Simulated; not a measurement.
# RaH2, relaxed from a ThH2-type start to space group Fm-3m (read at 0.02 Å)

The computed numbers are results of PBE, scalar-relativistic (no spin polarisation) in a plane-wave PAW code at 600 eV, 8×8×8 k-mesh, Gaussian smearing of 0.05 eV. The datasets are the program's generated set soft_2.

```xyz
3
Lattice="-2.3176 2.3176 3.2737 2.3176 -2.3176 3.2737 2.3176 2.3176 -3.2737" Properties=species:S:1:pos:R:3 pbc="T T T"
Ra    0.0000    0.0000    0.0000
H     0.0000    2.3176    1.6368
H     2.3176    0.0000    1.6368
```

The structure was built from a prototype; whether the compound forms in it isn't claimed.

The run above is the reference. The same cell was run again with other input settings; several of them aren't fit for production, so the rows show the settings' effect and aren't properties of the material.

```tsv
keys changed	outcome	ΔE (meV/atom)	P (GPa)	gap on the mesh (eV)	cell moment (μB)	largest force component (eV/Å)	SCF iterations	rough core-seconds	new warnings
none (reference)	converged	0.0	0.0	1.63	–	0.000	–	–	–
kpoints.mp_grid.grid: [8, 8, 8] → [4, 4, 4]	converged	0.9	0.0	1.63	–	0.000	7	2.6	–
hamiltonian.pseudopotentials: {"kind": "nc", "accuracy": "standard"}; kpoints.mp_grid.grid: [8, 8, 8] → [5, 5, 5]	converged	–	0.0	2.03	–	0.000	7	2.5	cutoff below recommended
scf.mixing.algorithm: "anderson"; scf.mixing.beta: 0.5; scf.mixing.ndim: 4; basis.ecutrho_ratio: 5 → 9	converged	0.0	0.0	1.63	–	0.000	9	9	–
accuracy: "medium"	converged	0.0	0.0	1.63	–	0.000	7	11	–
```

These changes also left energy (to 0.1 meV/atom), pressure, gap, moment and forces as in the reference: scf.algorithm: "density_mixing".

ΔE is the energy with the smearing extrapolated to zero. It is left out where the change alters the Hamiltonian or the spin treatment. The varied runs start from atomic densities (corrected by the program's trained start where that serves), with the default search for lower states unless a row changes it.

**Question.** What happens with these changes: scf.convergence.dr2_threshold: 1e-08; hamiltonian.xc: "pbe" → "rpbe"; scf.initial_density.chi_scale: 0.3?

**Answer.** outcome converged, P (GPa) 1.0, gap on the mesh (eV) 1.92, largest force component (eV/Å) 0.000, SCF iterations 7, rough core-seconds 10, new warnings stress scf threshold loose.

**Question.** What happens with these changes: hamiltonian.dispersion: "d4"; kpoints.mp_grid.grid: [8, 8, 8] → [5, 5, 5]; accuracy: "medium"?

**Answer.** outcome converged, P (GPa) -0.9, gap on the mesh (eV) 2.03, largest force component (eV/Å) 0.000, SCF iterations 7, rough core-seconds 4.

Changing scf.algorithm only steers the path to self-consistency, so the energy stays within 0.5 meV/atom.

Other pseudopotential files need their own cutoff; where it is too low, pressure and moments show the cutoff and not the files.

The pair part of a dispersion correction pulls inward (a three-body part mostly pushes out), and in metals and ionic crystals with large ions it often overbinds.

2 further runs (cut off, refused for memory, with changed atoms or starts, or in doubt) are left out.

Of the reference: Kohn–Sham gaps of semilocal functionals lie under measured ones, often by a third or more. No spin–orbit coupling, a notable omission for heavy elements.

Hardware used for the timed runs behind this: 2 threads of Arm Neoverse V1. The hosts were shared, and the program was a development build.
